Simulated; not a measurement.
Given:

EuSn:
```yaml
crystal:
  lattice:
    - [2.45186, -5.91536, 0.00000]
    - [2.45186, 5.91536, 0.00000]
    - [0.00000, 0.00000, 4.44491]
  atoms:
    - { symbol: Eu, position: [0.86474, 0.13526, 0.25000] }
    - { symbol: Eu, position: [0.13526, 0.86474, 0.75000] }
    - { symbol: Sn, position: [0.41859, 0.58141, 0.75000] }
    - { symbol: Sn, position: [0.58141, 0.41859, 0.25000] }
```
The run is spin-polarised.

This is the r²SCAN-relaxed structure.

Question: All from plane-wave PAW r²SCAN, unless another level is named. Give the magnetic order.

Answer: ferromagnetic.

Space group Cmcm. The first step of the workflow began from a Materials Project structure, measured or hypothetical; the Crystallography Open Database copy checked does not list it. Whether it is the stable phase at ambient conditions was not checked. Symmetry was held in the r²SCAN relaxation; its stability against distortions is not shown here. Magnetic state: ferromagnetic, chosen from 2 collinear starts compared on coarse meshes (ties went to the first, and starts can fall back to one state), not a proven ground state. Caveat: open 4f shells can settle in a state that is not the lowest. Other orbital occupations within this spin state were not tried. No Hubbard U is applied. Scalar-relativistic: spin–orbit coupling is off unless named, which matters more the heavier the elements.

Potentials: the later of the program's two PAW sets.
